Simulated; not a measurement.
Fe$_{3}$Si:
```
Fe3Si
1.0
    0.00000     2.80119     2.80119
    2.80119     0.00000     2.80119
    2.80119     2.80119     0.00000
Fe Si
3 1
Direct
  0.75000   0.75000   0.75000
  0.25000   0.25000   0.25000
  0.50000   0.50000   0.50000
  0.00000   0.00000   0.00000
```
The run is spin-polarised; directions of the spins, atom by atom: ↑ ↑ ↑ 0.

Relaxed with PBE.

Question: Give the Bader charges and basin volumes of the independent atoms, DFT-PBE with PAW potentials.

Answer: 

| atom | Bader charge (e) | Bader volume (Å³) |
|---|---|---|
| Fe1 | -0.13 | 10.9 |
| Fe3 | +0.25 | 10.2 |
| Si4 | +0.01 | 11.9 |

Space group Fm-3m. The first step of the workflow began from a Materials Project structure, measured or hypothetical; the Crystallography Open Database files this formula in space group No. 225, but the cells were not matched. Whether it is the stable phase at ambient conditions was not checked. Symmetry was held in the PBE relaxation; whether a distortion lowers the energy is not shown. Spin order of the final state: ferromagnetic, chosen from 3 collinear starts compared on coarse meshes (ties went to the first, and starts can fall back to one state), not a proven ground state.

Potentials: the later of the program's two PAW sets.
